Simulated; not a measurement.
One crystal and one scan (scan of one atom of the cell) at two levels, PBE (plane waves to 420 eV, PAW, scalar-relativistic) and r2SCAN (plane waves to 500 eV, PAW, scalar-relativistic), each from its own relaxed cell and on its own mesh. The cell shown is that of PBE.

Starting cell, YN (rock salt):

```xyz
4
Lattice="0.0000 4.9060 4.9060 2.4530 0.0000 2.4530 2.4530 2.4530 0.0000" Properties=species:S:1:pos:R:3 pbc="T T T"
N      0.0000     0.0000     0.0000
N      0.0000     2.4530     2.4530
Y      2.4530     2.4530     2.4530
Y      2.4530     4.9060     4.9060
```

In each cell atom 1 (N, nearest neighbour Y at 2.453 Å; its periodic images, 3.5 Å or more away, move with it) moves by s·(0.000, -1.000, 0.000) (towards the nearest neighbour), the rest being held.

The energy includes the smearing's −TS. The PAW data are the program's earlier set. YN is run without spin polarisation. YN was relaxed with its symmetry unable to fall. (PBE) Left out: 4 of 11 points, with atoms too close for the PAW data. (r2SCAN) Left out: 4 of 11 points, with atoms too close for the PAW data. Percentages come from the unrounded values.

Results of PBE:

| Item | Value |
|---|---|
| Lattice constant a (Å) | 4.906 |
| Band gap of the relaxed cell, no spin-orbit coupling (eV) | 0.21 |
| Force constant k = d²E/ds² at s = 0 (finite differences) (eV/Å²) | 5.57 |
| Shape of the curve | a single well with its minimum at or next to zero displacement |

Estimate the r2SCAN values.


```csv
quantity,r2SCAN,PBE − r2SCAN
Lattice constant a (Å),4.896,+0.010 (+0.2 %)
"Band gap of the relaxed cell, no spin-orbit coupling (eV)",0.58,-0.37 (-64 %)
Force constant k = d²E/ds² at s = 0 (finite differences) (eV/Å²),6.17,-0.60 (-9.7 %)
```

PBE gives the higher value for: lattice constant a. PBE gives the lower value for: band gap of the relaxed cell, no spin-orbit coupling; force constant k = d²E/ds² at s = 0. Both give the same shape of the curve: a single well with its minimum at or next to zero displacement. Neither level is exact: the differences show how much the result hangs on the functional.

(A displaced cell: forces are minus the slopes of the energy, force constants its curvatures, and phonons follow from these.)
